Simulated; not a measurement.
Given:

GaAs:
Space group P4₂/mnm (No. 136); a = b = 6.9161 Å, c = 4.0038 Å, α = β = γ = 90.00°

```csv
atom,site,symmetry,x,y,z
Ga,4g,m.2m,0.1760,0.1760,0.5000
As,4f,m.2m,0.3178,0.3178,0.0000
```

This is the PBEsol-relaxed structure.

Problem. All from DFT-PBEsol with PAW potentials, unless another level is named. Estimate the highest zone-centre frequency (without LO–TO term).

Solution. 280 cm⁻¹.

Problem. Next, the Debye temperature from the elastic constants?

Solution. 269 K.

Space group P4_2/mnm. The start of the workflow was typed in or built on a structure type; neither database checked (COD, Materials Project) lists it. It is not the phase usual at ambient conditions (space group No. 216). The PBEsol relaxation kept the symmetry of its start; of distortions, only those at the zone centre were tested. The volume moved by 16 % from the start of the relaxation.

Potentials: the earlier of the program's two PAW sets. The files were generated under PBE; for other functionals the program regenerates the frozen cores, and for LDA and PBEsol the local potential too.
